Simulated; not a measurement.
AgI:
```yaml
crystal:
  lattice:
    - [4.65026, 0.00000, 0.00000]
    - [-2.32513, 4.02724, 0.00000]
    - [0.00000, 0.00000, 7.59545]
  atoms:
    - { symbol: Ag, position: [0.33333, 0.66667, 0.00238] }
    - { symbol: Ag, position: [0.66667, 0.33333, 0.50238] }
    - { symbol: I, position: [0.33333, 0.66667, 0.37752] }
    - { symbol: I, position: [0.66667, 0.33333, 0.87752] }
```

Relaxed with r²SCAN.

Question: Tabulate the valence density and the electron localisation function along the shortest Ag–I contact (2.85 Å), r²SCAN in a plane-wave PAW code.

Answer: 

| distance from Ag (Å) | density (e/Å³) | ELF |
|---|---|---|
| 0.28 | 16.64 | 0.70 |
| 0.43 | 11.17 | 0.58 |
| 0.57 | 6.49 | 0.51 |
| 0.71 | 3.25 | 0.45 |
| 0.85 | 1.43 | 0.34 |
| 1.00 | 0.64 | 0.22 |
| 1.14 | 0.38 | 0.14 |
| 1.28 | 0.30 | 0.17 |
| 1.42 | 0.31 | 0.36 |
| 1.57 | 0.39 | 0.62 |
| 1.71 | 0.52 | 0.71 |
| 1.85 | 0.70 | 0.68 |
| 1.99 | 0.94 | 0.58 |
| 2.14 | 2.21 | 0.43 |
| 2.28 | 5.43 | 0.29 |
| 2.42 | 9.34 | 0.22 |
| 2.56 | 12.28 | 0.25 |

The density is the valence pseudo-density with augmentation charge, so density and ELF within about 1 Å of a nucleus are not all-electron values.

Space group P6_3mc (wurtzite). The r²SCAN relaxation kept the symmetry of its start; of distortions, only those at the zone centre were tested. No spin polarisation was allowed. Spin–orbit coupling is left out wherever it is not named.

Potentials: the earlier of the program's two PAW sets.
